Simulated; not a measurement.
A starting guess for SiS2:

```yaml
crystal:
  lattice:
    - [5.31351, 0.00000, 0.00000]
    - [0.00000, 5.31351, 0.00000]
    - [0.00000, 0.00000, 3.42193]
  atoms:
    - { symbol: Si, position: [0.00000, 0.00000, 0.00000] }
    - { symbol: Si, position: [0.50000, 0.50000, 0.50000] }
    - { symbol: S, position: [0.30496, 0.30496, 0.00000] }
    - { symbol: S, position: [0.80496, 0.19504, 0.50000] }
    - { symbol: S, position: [0.19504, 0.80496, 0.50000] }
    - { symbol: S, position: [0.69504, 0.69504, 0.00000] }
```

Problem. What pressure and largest force component does the unnamed program at the r²SCAN level (PAW) find here?

Solution. 5.7 GPa and 0.24 eV/Å.

Problem. Cell and atoms are relaxed under the start's symmetry. What changes?

Solution. The volume grows by 10.2 % and the energy changes by -43 meV/atom; space group P4_2/mnm. Structure at the end of this first relaxation, on a coarse k-mesh:
```yaml
crystal:
  lattice:
    - [5.68377, 0.00000, 0.00000]
    - [0.00000, 5.68377, 0.00000]
    - [0.00000, 0.00000, 3.29649]
  atoms:
    - { symbol: Si, position: [0.00000, 0.00000, 0.00000] }
    - { symbol: Si, position: [0.50000, 0.50000, 0.50000] }
    - { symbol: S, position: [0.31452, 0.31452, 0.00000] }
    - { symbol: S, position: [0.81452, 0.18548, 0.50000] }
    - { symbol: S, position: [0.18548, 0.81452, 0.50000] }
    - { symbol: S, position: [0.68548, 0.68548, 0.00000] }
```

A made-up cell: these elements were put on the sites of a structure type; neither database checked (COD, Materials Project) lists it. COD files the formula under space group No. 72, 122, so this cell is another polymorph or a model. Whether it is the stable phase at ambient conditions was not checked. The cell was relaxed with r²SCAN under the symmetry of its start; whether a distortion lowers the energy is not shown.

Potentials: the later of the program's two PAW sets.
